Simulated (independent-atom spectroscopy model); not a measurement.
## X-ray reflectivity of HfN / CoSi₂ / ZnSe / Cu / MgO

Calculated: specular X-ray reflectivity by Parratt recursion with Névot-Croce roughness and Henke factors; no beam divergence or background; θ is the grazing angle of incidence, not 2θ. Photon energy 8047.8 eV; layers from the top.

| layer | density (g/cm³) | thickness (nm) | roughness of its top (nm) |
| --- | --- | --- | --- |
| HfN | 12.81 | 26 | 0.47 |
| CoSi₂ | 4.67 | 3.86 | 0.82 |
| ZnSe | 5.1 | 2.03 | 0.13 |
| Cu | 8.61 | 4.36 | 0.68 |
| MgO | 3.58 | substrate | 0.52 |

```csv
θ (°),log₁₀ R
0.08,-0.01
0.11,-0.02
0.14,-0.02
0.17,-0.03
0.2,-0.03
0.23,-0.04
0.26,-0.05
0.29,-0.05
0.32,-0.06
0.35,-0.08
0.38,-0.10
0.41,-0.14
0.44,-0.22
0.47,-0.57
0.5,-0.75
0.53,-0.82
0.56,-1.82
0.59,-1.14
0.62,-1.22
0.65,-1.96
0.68,-1.80
0.71,-1.70
0.74,-1.98
0.77,-1.99
0.8,-2.04
0.83,-2.51
0.86,-2.39
0.89,-2.08
0.92,-2.22
0.95,-2.88
0.98,-2.85
1.01,-2.47
1.04,-2.52
1.07,-2.81
1.1,-3.02
1.13,-3.11
1.16,-3.07
1.19,-2.87
1.22,-2.87
1.25,-3.25
1.28,-3.85
1.31,-3.19
1.34,-3.00
1.37,-3.25
1.4,-3.95
1.43,-3.61
1.46,-3.35
1.49,-3.54
1.52,-3.92
1.55,-3.70
1.58,-3.61
1.61,-3.93
1.64,-4.26
1.67,-3.80
1.7,-3.69
1.73,-4.02
1.76,-4.65
1.79,-4.13
1.82,-3.93
1.85,-4.14
```

The reflectivity stays below one half from 0.47° on. Away from its ends the grid shows 10 minima deeper than 0.02 in log₁₀ R, and log₁₀ R is -4.1 at 1.85°.
